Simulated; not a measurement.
Input for the program (plane-wave DFT, PAW):

```yaml
crystal:
  lattice:
    - [4.36495, 0.0, 0.0]
    - [0.0, 4.36495, 0.0]
    - [0.0, 0.0, 4.36495]
  atoms:
    - { symbol: Hg, position: [0.5, 0.0, 0.5] }
    - { symbol: Hg, position: [0.0, 0.5, 0.5] }
    - { symbol: Hg, position: [0.5, 0.5, 0.0] }
    - { symbol: Pd, position: [0.0, 0.0, 0.0] }
basis:
  ecutwfc: 420
kpoints:
  mp_grid: { grid: [4, 4, 4] }
hamiltonian:
  xc: pbe
scf:
  occupations: { method: gaussian, width: 0.1 }
output:
  forces: true
  stress: true
  eigenvalues: true
```

Run as
```bash
dft run input.yaml --threads 2 --pin off --max-ram 5120MiB --backend cpu --events-out ev --progress --plain --runs-dir out
```

The calculation used DFT PBE, scalar-relativistic, plane waves, PAW.

From the run's log, abridged (final results; tables in files aren't shown):

```
SCF 1 converged in 6 iterations: F = -48413.045910 eV  dr2 = 9.13e-8
SCF converged after 6 iterations
Free energy (F): -48413.045910 eV
Harris-Foulkes:  -48413.045910 eV  (|F-HF|=2.88e-8)
Internal energy: -48413.032763 eV  (E = F + TS)
E sigma→0 (E₀):  -48413.039337 eV
Entropy (-TS):   -0.013147 eV (-3.287 meV/atom)
Fermi energy:    16.512071 eV
--- Per-component energies (eV) ---
  E_band       = -1274.438727
  E_kinetic    = 2324.815404
  E_local      = -9109.245423  (includes V_loc(G=0)·N_el)
  E_nonlocal   = 435.593060
  E_hartree    = 3863.229273
  E_xc         = -829.735167
  E_vxc        = -998.298728  (∫ρ·V_xc dr)
  E_paw        = -33583.882359  (= ΣΔE_a)
  E_vpaw       = -1653.754033  (= ΣTr[D̂ρ^β])
  E_aug_tail   = 0.002999  (compensation charges beyond the density's cutoff)
  E_ewald      = -11513.810551
  E_smearing   = -0.013147  (= −TS)
--- Forces (eV/Å), atoms counted from 1 ---
  atom   1  Hg     0.00000000     0.00000000     0.00000000
  atom   2  Hg     0.00000000     0.00000000     0.00000000
  atom   3  Hg     0.00000000     0.00000000     0.00000000
  atom   4  Pd     0.00000000     0.00000000     0.00000000
--- Stress (GPa, compression-positive) ---
       -0.746942       0.000000       0.000000
        0.000000      -0.746942       0.000000
        0.000000       0.000000      -0.746942
  P = ⅓ Tr σ = -0.7469 GPa (-7.469 kbar)
--- Band table (eV; the first three rows and the last of 10) ---
  k-point 0: bands = ["-98.6690", "-98.6666", "-98.6666", "-67.2106", "-47.1457", "-47.1457", "-47.1457", "-47.0971", "-47.0971", "-47.0971", "-47.0916", "-47.0916", "-47.0916", "-32.9818", "-32.9818", "-32.9818", "6.9994", "8.0690", "8.1873", "8.1873", "8.1873", "8.4555", "8.4555", "9.5397", "9.5397", "9.5397", "10.0391", "10.0391", "10.4819", "10.6523", "10.6523", "10.6523", "14.2497", "14.2497", "14.8936", "14.8936", "14.8936", "16.5109", "16.5109", "16.5109", "18.1906", "18.1906", "21.0867", "24.0645", "24.0645", "24.0645", "24.7713"]
  k-point 1: bands = ["-98.6687", "-98.6669", "-98.6666", "-67.2106", "-47.1434", "-47.1434", "-47.1411", "-47.0981", "-47.0981", "-47.0972", "-47.0963", "-47.0930", "-47.0930", "-32.9821", "-32.9818", "-32.9818", "7.5025", "8.2742", "8.3345", "8.4259", "8.4259", "8.5939", "8.7347", "9.4377", "9.5552", "9.5552", "9.8323", "10.0490", "10.1698", "10.1698", "10.2832", "10.6526", "12.7642", "14.2544", "14.4028", "14.4028", "14.8748", "14.8811", "17.7957", "17.8421", "17.8421", "19.8709", "22.9904", "22.9904", "23.2825", "23.2864", "23.6332"]
  k-point 2: bands = ["-98.6682", "-98.6674", "-98.6666", "-67.2106", "-47.1407", "-47.1407", "-47.1353", "-47.1024", "-47.0997", "-47.0997", "-47.0973", "-47.0940", "-47.0940", "-32.9825", "-32.9818", "-32.9818", "8.1538", "8.3797", "8.5503", "8.9646", "8.9646", "9.1689", "9.1897", "9.2412", "9.2412", "9.3171", "9.7529", "9.7529", "9.8787", "10.0316", "10.1115", "10.2137", "10.6530", "14.0979", "14.0979", "14.2607", "14.6757", "14.8565", "17.3964", "20.0827", "20.0827", "20.0837", "20.6475", "20.6475", "22.5679", "22.8257", "27.5129"]
  k-point 9: bands = ["-98.6674", "-98.6674", "-98.6674", "-67.2106", "-47.1707", "-47.1175", "-47.1175", "-47.1175", "-47.1175", "-47.1175", "-47.0821", "-47.0821", "-47.0821", "-32.9822", "-32.9822", "-32.9822", "8.0645", "8.0645", "8.0645", "8.2744", "9.0019", "9.0019", "9.0019", "9.5350", "9.5350", "9.5350", "9.8018", "9.8018", "10.4924", "10.4924", "10.4924", "13.4439", "13.4439", "13.4439", "14.2905", "14.8367", "14.8367", "15.1649", "15.1649", "15.1649", "16.5603", "16.5603", "16.5603", "19.1271", "29.1376", "29.4103", "29.4103"]
```

The run converged.

The run took 1.4 s on 2 threads of Arm Neoverse V2, with other jobs on the host, peak memory 0.33 GiB.

The k mesh is coarse. Spin–orbit coupling is left out, which can shift energies with elements as heavy as these.